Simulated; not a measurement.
A starting guess for ZrMo:

```xyz
2
Lattice="3.3872 0.0000 0.0000 0.0000 3.3872 0.0000 0.0000 0.0000 3.3872" Properties=species:S:1:pos:R:3 pbc="T T T"
Mo     0.0000     0.0000     0.0000
Zr     1.6936     1.6936     1.6936
```

What pressure does the unnamed program at the PBE level (PAW) find here?

-5.6 GPa.

Cell and atoms are relaxed under the start's symmetry. What changes?

The volume shrinks by 3.9 % and the energy changes by -14 meV/atom; space group Pm-3m. Structure at the end of this first relaxation, on a coarse k-mesh:
```xyz
2
Lattice="3.3428 0.0000 0.0000 0.0000 3.3428 0.0000 0.0000 0.0000 3.3428" Properties=species:S:1:pos:R:3 pbc="T T T"
Mo     0.0000     0.0000     0.0000
Zr     1.6714     1.6714     1.6714
```

The start of the workflow was typed in or built on a structure type; neither database checked (COD, Materials Project) lists it. Its standing as an ambient phase is unchecked. The cell was relaxed with PBE under the symmetry of its start; whether a distortion lowers the energy is not shown. The run is not spin-polarised.

Potentials: the later of the program's two PAW sets.
